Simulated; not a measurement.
SnO₂:
```cif
data_O4Sn2
_chemical_formula_sum 'Sn2 O4'
_space_group_name_H-M_alt 'P42/mnm'
_space_group_IT_number 136
_space_group_name_Hall '-P 4n 2n'
_cell_length_a 4.76850
_cell_length_b 4.76850
_cell_length_c 3.21143
_cell_angle_alpha 90.000
_cell_angle_beta 90.000
_cell_angle_gamma 90.000
loop_
_atom_site_label
_atom_site_type_symbol
_atom_site_symmetry_multiplicity
_atom_site_Wyckoff_symbol
_atom_site_fract_x
_atom_site_fract_y
_atom_site_fract_z
_atom_site_occupancy
Sn1 Sn 2 a 0.00000 0.00000 0.00000 1
O1 O 4 f 0.30629 0.30629 0.00000 1
```

Relaxed at zero pressure with DFT-PBEsol with PAW potentials.

**Question.** The volume is raised by 9 % and shape and atoms relax at that volume. What pressure results, and how do the axes share the change?

**Answer.** -12.5 GPa; a 3.8 %, b 3.8 %, c 1.1 %; the energy rises by 47 meV/atom.

**Question.** The gap sampled on the k-mesh is 0.92 eV before. And after?

**Answer.** 0.20 eV.

**Question.** Give the new structure.

**Answer.** 
Space group P4₂/mnm (No. 136); a = b = 4.951 Å, c = 3.248 Å, α = β = γ = 90.00°

| atom | site | symmetry | x | y | z |
|---|---|---|---|---|---|
| Sn | 2a | m.mm | 0.0000 | 0.0000 | 0.0000 |
| O | 4f | m.2m | 0.3089 | 0.3089 | 0.0000 |

The phase is kept; no other phase was compared at this pressure.

Space group P4_2/mnm (rutile). The cell was relaxed with PBEsol under the symmetry of its start. Spin–orbit coupling is left out wherever it is not named.

Potentials: the earlier of the program's two PAW sets. The files were generated under PBE; for other functionals the program regenerates the frozen cores, and for LDA and PBEsol the local potential too.
